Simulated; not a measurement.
BaSe (rock salt, Fm-3m) at seven volumes, plane-wave PAW LDA, scaled uniformly. One row is withheld.

```json
[
 {"V (Å³/atom)": "30.959", "P (GPa)": "?"},
 {"V (Å³/atom)": "31.980", "P (GPa)": "3.14"},
 {"V (Å³/atom)": "33.000", "P (GPa)": "1.44"},
 {"V (Å³/atom)": "34.021", "P (GPa)": "-0.01"},
 {"V (Å³/atom)": "35.042", "P (GPa)": "-1.23"},
 {"V (Å³/atom)": "36.062", "P (GPa)": "-2.27"},
 {"V (Å³/atom)": "37.083", "P (GPa)": "-3.14"}
]
```

Task: Fit the shown pressures and predict the withheld one.

Result: P = (3/2)B₀(x^(7/2) − x^(5/2))[1 + (3/4)(B′ − 4)(x − 1)] with x = (V₀/V)^(2/3). Least squares on the six rows gives V₀ = 34.015 Å³/atom, B₀ = 44.3 GPa, B′ = 4.55. At V = 30.959, x = 1.0648 and P = 5.17 GPa. The run itself gave 5.15 GPa.

Symmetry was held in the LDA relaxation; phonons on a q-mesh show no instability. Spin–orbit coupling is left out wherever it is not named.

Potentials: the later of the program's two PAW sets.
